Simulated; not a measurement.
A relaxation computed with an electronic-structure code, from input to last step.

```yaml
crystal:
  lattice:
    - [6.8374832515, 0.0, 0.0]
    - [-3.4187416257, 5.9214341937, 0.0]
    - [0.0, 0.0, 5.691961093]
  atoms:
    - { symbol: "Y", position: [0.3333333333, 0.0, 0.5] }
    - { symbol: "Y", position: [0.6666666667, 0.0, 0.5] }
    - { symbol: "Y", position: [0.0, 0.3333333333, 0.5] }
    - { symbol: "Y", position: [0.3333333333, 0.3333333333, 0.5] }
    - { symbol: "Y", position: [0.0, 0.6666666667, 0.5] }
    - { symbol: "Y", position: [0.6666666667, 0.6666666667, 0.5] }
    - { symbol: Au, position: [0.0, 0.0, 0.3333333333] }
    - { symbol: Au, position: [0.0, 0.0, 0.6666666667] }
basis:
  ecutwfc: 420
kpoints:
  mp_grid: { grid: [3, 3, 4] }
hamiltonian:
  xc: pbe
scf:
  occupations: { method: gaussian, width: 0.1 }
  lower_state_search: "off"
output:
  forces: true
  stress: true
  eigenvalues: true
relax:
  adjacent_minimum: "off"
  f_tol: 0.04
  max_steps: 70
  cell: { stress_tol: 0.4 }
```

```bash
dft run input.yaml --threads 1 --pin off --max-ram 2560MiB --backend cpu --events-out ev --progress --plain --runs-dir out
```

Computed with DFT PBE, scalar-relativistic, plane waves, PAW.

Of 16 frames 10 are shown, positions in Å and forces in eV/Å; the SCF threshold varies from step to step. Steps run on the plane waves of an earlier cell, with a Pulay correction in the pressure. The basis is chosen afresh for the last frame, the zero of the energies, and at times for earlier ones too; energy and pressure step there, also at an unchanged geometry. Here that happened at step 11 (-91 meV/atom, 2.9 GPa); the frames before carry an error of that size.

```xyz
8
Lattice="6.8375 0.0000 0.0000 -3.4187 5.9214 0.0000 0.0000 0.0000 5.6920" Properties=species:S:1:pos:R:3:forces:R:3 pbc="T T T" step=1 free_energy_over_end_meV_per_atom=4187.16 pressure_GPa=67.93
Y     2.2792    0.0000    2.8460    6.4061    0.0000    0.0000
Y     4.5583    0.0000    2.8460   -6.4061    0.0000    0.0000
Y    -1.1396    1.9738    2.8460   -3.2030    5.5478    0.0000
Y     1.1396    1.9738    2.8460    3.2030    5.5478    0.0000
Y    -2.2792    3.9476    2.8460    3.2030   -5.5478    0.0000
Y     2.2792    3.9476    2.8460   -3.2030   -5.5478    0.0000
Au    0.0000    0.0000    1.8973    0.0000    0.0000  -50.3086
Au    0.0000    0.0000    3.7946    0.0000    0.0000   50.3086
8
Lattice="7.2605 0.0000 0.0000 -3.6302 6.2877 0.0000 0.0000 0.0000 5.7945" Properties=species:S:1:pos:R:3:forces:R:3 pbc="T T T" step=3 free_energy_over_end_meV_per_atom=1452.57 pressure_GPa=22.77
Y     2.4454    0.0000    2.8972    1.2973    0.0000    0.0000
Y     4.8151    0.0000    2.8972   -1.2973    0.0000    0.0000
Y    -1.2227    2.1177    2.8972   -0.6486    1.1235    0.0000
Y     1.2227    2.1177    2.8972    0.6486    1.1235    0.0000
Y    -2.4076    4.1700    2.8972    0.6486   -1.1235    0.0000
Y     2.4076    4.1700    2.8972   -0.6486   -1.1235    0.0000
Au    0.0000    0.0000    1.6700    0.0000    0.0000   -8.0128
Au    0.0000    0.0000    4.1244    0.0000    0.0000    8.0128
8
Lattice="7.5964 0.0000 0.0000 -3.7982 6.5787 0.0000 0.0000 0.0000 5.7415" Properties=species:S:1:pos:R:3:forces:R:3 pbc="T T T" step=4 free_energy_over_end_meV_per_atom=864.20 pressure_GPa=12.38
Y     2.5615    0.0000    2.8708    0.4495    0.0000    0.0000
Y     5.0349    0.0000    2.8708   -0.4495    0.0000    0.0000
Y    -1.2807    2.2183    2.8708   -0.2248    0.3893    0.0000
Y     1.2807    2.2183    2.8708    0.2248    0.3893    0.0000
Y    -2.5175    4.3604    2.8708    0.2248   -0.3893    0.0000
Y     2.5175    4.3604    2.8708   -0.2248   -0.3893    0.0000
Au    0.0000    0.0000    1.5690    0.0000    0.0000   -4.2414
Au    0.0000    0.0000    4.1725    0.0000    0.0000    4.2414
8
Lattice="8.2714 0.0000 0.0000 -4.1357 7.1632 0.0000 0.0000 0.0000 5.3006" Properties=species:S:1:pos:R:3:forces:R:3 pbc="T T T" step=6 free_energy_over_end_meV_per_atom=276.01 pressure_GPa=2.56
Y     2.7750    0.0000    2.6503   -0.0948    0.0000    0.0000
Y     5.4964    0.0000    2.6503    0.0948    0.0000    0.0000
Y    -1.3875    2.4032    2.6503    0.0474   -0.0821    0.0000
Y     1.3875    2.4032    2.6503   -0.0474   -0.0821    0.0000
Y    -2.7482    4.7600    2.6503   -0.0474    0.0821    0.0000
Y     2.7482    4.7600    2.6503    0.0474    0.0821    0.0000
Au    0.0000    0.0000    1.3069    0.0000    0.0000   -0.4257
Au    0.0000    0.0000    3.9937    0.0000    0.0000    0.4257
8
Lattice="8.9071 0.0000 0.0000 -4.4536 7.7138 0.0000 0.0000 0.0000 4.9974" Properties=species:S:1:pos:R:3:forces:R:3 pbc="T T T" step=8 free_energy_over_end_meV_per_atom=191.35 pressure_GPa=-1.83
Y     2.8775    0.0000    2.4987    0.1948    0.0000    0.0000
Y     6.0296    0.0000    2.4987   -0.1948    0.0000    0.0000
Y    -1.4387    2.4920    2.4987   -0.0974    0.1687    0.0000
Y     1.4387    2.4920    2.4987    0.0974    0.1687    0.0000
Y    -3.0148    5.2218    2.4987    0.0974   -0.1687    0.0000
Y     3.0148    5.2218    2.4987   -0.0974   -0.1687    0.0000
Au    0.0000    0.0000    1.2355    0.0000    0.0000   -0.5912
Au    0.0000    0.0000    3.7619    0.0000    0.0000    0.5912
8
Lattice="8.7305 0.0000 0.0000 -4.3652 7.5608 0.0000 0.0000 0.0000 4.9834" Properties=species:S:1:pos:R:3:forces:R:3 pbc="T T T" step=9 free_energy_over_end_meV_per_atom=175.36 pressure_GPa=0.06
Y     2.8661    0.0000    2.4917   -0.0346    0.0000    0.0000
Y     5.8644    0.0000    2.4917    0.0346    0.0000    0.0000
Y    -1.4330    2.4821    2.4917    0.0173   -0.0300    0.0000
Y     1.4330    2.4821    2.4917   -0.0173   -0.0300    0.0000
Y    -2.9322    5.0787    2.4917   -0.0173    0.0300    0.0000
Y     2.9322    5.0787    2.4917    0.0173    0.0300    0.0000
Au    0.0000    0.0000    1.2207    0.0000    0.0000    0.0996
Au    0.0000    0.0000    3.7626    0.0000    0.0000   -0.0996
8
Lattice="8.7436 0.0000 0.0000 -4.3718 7.5722 0.0000 0.0000 0.0000 4.9760" Properties=species:S:1:pos:R:3:forces:R:3 pbc="T T T" step=11 free_energy_over_end_meV_per_atom=83.91 pressure_GPa=2.84
Y     2.8666    0.0000    2.4880   -0.0081    0.0000    0.0000
Y     5.8770    0.0000    2.4880    0.0081    0.0000    0.0000
Y    -1.4333    2.4826    2.4880    0.0041   -0.0070    0.0000
Y     1.4333    2.4826    2.4880   -0.0041   -0.0070    0.0000
Y    -2.9385    5.0896    2.4880   -0.0041    0.0070    0.0000
Y     2.9385    5.0896    2.4880    0.0041    0.0070    0.0000
Au    0.0000    0.0000    1.2209    0.0000    0.0000   -0.0699
Au    0.0000    0.0000    3.7551    0.0000    0.0000    0.0699
8
Lattice="9.4274 0.0000 0.0000 -4.7137 8.1643 0.0000 0.0000 0.0000 4.9510" Properties=species:S:1:pos:R:3:forces:R:3 pbc="T T T" step=13 free_energy_over_end_meV_per_atom=4.00 pressure_GPa=0.37
Y     2.9750    0.0000    2.4755    0.2014    0.0000    0.0000
Y     6.4524    0.0000    2.4755   -0.2014    0.0000    0.0000
Y    -1.4875    2.5764    2.4755   -0.1007    0.1745    0.0000
Y     1.4875    2.5764    2.4755    0.1007    0.1745    0.0000
Y    -3.2262    5.5879    2.4755    0.1007   -0.1745    0.0000
Y     3.2262    5.5879    2.4755   -0.1007   -0.1745    0.0000
Au    0.0000    0.0000    1.2141    0.0000    0.0000    0.0461
Au    0.0000    0.0000    3.7368    0.0000    0.0000   -0.0461
8
Lattice="9.4877 0.0000 0.0000 -4.7438 8.2166 0.0000 0.0000 0.0000 4.9350" Properties=species:S:1:pos:R:3:forces:R:3 pbc="T T T" step=14 free_energy_over_end_meV_per_atom=0.80 pressure_GPa=0.10
Y     3.0119    0.0000    2.4675    0.0628    0.0000    0.0000
Y     6.4757    0.0000    2.4675   -0.0628    0.0000    0.0000
Y    -1.5060    2.6084    2.4675   -0.0314    0.0544    0.0000
Y     1.5060    2.6084    2.4675    0.0314    0.0544    0.0000
Y    -3.2379    5.6082    2.4675    0.0314   -0.0544    0.0000
Y     3.2379    5.6082    2.4675   -0.0314   -0.0544    0.0000
Au    0.0000    0.0000    1.2128    0.0000    0.0000    0.0239
Au    0.0000    0.0000    3.7222    0.0000    0.0000   -0.0239
8
Lattice="9.5021 0.0000 0.0000 -4.7511 8.2291 0.0000 0.0000 0.0000 4.9343" Properties=species:S:1:pos:R:3:forces:R:3 pbc="T T T" step=16 free_energy_over_end_meV_per_atom=0.00 pressure_GPa=-0.01
Y     3.0264    0.0000    2.4671    0.0024    0.0000    0.0000
Y     6.4757    0.0000    2.4671   -0.0024    0.0000    0.0000
Y    -1.5132    2.6210    2.4671   -0.0012    0.0021    0.0000
Y     1.5132    2.6210    2.4671    0.0012    0.0021    0.0000
Y    -3.2379    5.6081    2.4671    0.0012   -0.0021    0.0000
Y     3.2379    5.6081    2.4671   -0.0012   -0.0021    0.0000
Au    0.0000    0.0000    1.2137    0.0000    0.0000    0.0028
Au    0.0000    0.0000    3.7206    0.0000    0.0000   -0.0028
```

The start is a random arrangement. The cell swells from 28.8 to 48.2 Å³ an atom, so the end can be far from any stable crystal. At the end the space group is P6/mmm (tolerance 0.05 Å).

The run took 3.9 min on 1 thread of Intel(R) Xeon(R) Platinum 8488C (Sapphire Rapids) (shared host), peak memory 0.67 GiB.

The k mesh is coarse. Spin–orbit coupling is left out, which can shift energies with elements as heavy as these.